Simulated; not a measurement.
A starting guess for Bi:

```xyz
2
Lattice="2.2740 1.3129 3.9533 -2.2740 1.3129 3.9533 0.0000 -2.6258 3.9533" Properties=species:S:1:pos:R:3 pbc="T T T"
Bi     0.0000     0.0000     2.7741
Bi     0.0000     0.0000     9.0859
```

**Question.** What pressure and largest force component does PBEsol (plane waves, PAW) find here?

**Answer.** -0.7 GPa and 0.11 eV/Å.

**Question.** Cell and atoms are relaxed under the start's symmetry. What changes?

**Answer.** The volume shrinks by 2.7 % and the energy changes by -4 meV/atom; space group R-3m. Structure at the end of this first relaxation, on a coarse k-mesh:
```xyz
2
Lattice="2.2635 1.3069 3.8812 -2.2635 1.3069 3.8812 0.0000 -2.6137 3.8812" Properties=species:S:1:pos:R:3 pbc="T T T"
Bi     0.0000     0.0000     2.7550
Bi     0.0000     0.0000     8.8887
```

The PBEsol relaxation kept the symmetry of its start. Spin–orbit coupling is left out wherever it is not named.

Potentials: the earlier of the program's two PAW sets. The files were generated under PBE; for other functionals the program regenerates the frozen cores, and for LDA and PBEsol the local potential too.
